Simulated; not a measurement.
CsCl (rock salt, Fm-3m), the unnamed program at the LDA level (PAW), all energies at zero smearing, with the estimated change up to a 700 eV cutoff added, with one set of potentials and settings (totals compare only within such a set). Cell of 2 atoms (1 Cs, 1 Cl): -6553.034 eV.

```csv
element,reference phase,E (eV/atom)
Cs,"P6_3/mmc, 2 atoms in the cell",-5504.9798
Cl,"Cmce, 4 atoms in the cell",-1044.0605
```

Formation energy per atom, worked out: (-6553.034 − 1×(-5504.9798) − 1×(-1044.0605))/2 = -1.997 eV/atom (-193 kJ per mol of atoms), at 0 K, without zero-point energy or fitted corrections.

The workflow started from a Materials Project entry (that database holds measured and hypothetical structures alike); the Crystallography Open Database files this formula in space group No. 225, but the cells were not matched. It is not the phase usual at ambient conditions (space group No. 221). The LDA relaxation kept the symmetry of its start; its stability against distortions is not shown here. The references are the lowest solids computed at this level, not always the standard phases (solids in place of the gases). Scalar-relativistic: spin–orbit coupling is off unless named, which matters more the heavier the elements.

Potentials: the earlier of the program's two PAW sets. The files were generated under PBE; for other functionals the program regenerates the frozen cores, and for LDA and PBEsol the local potential too.
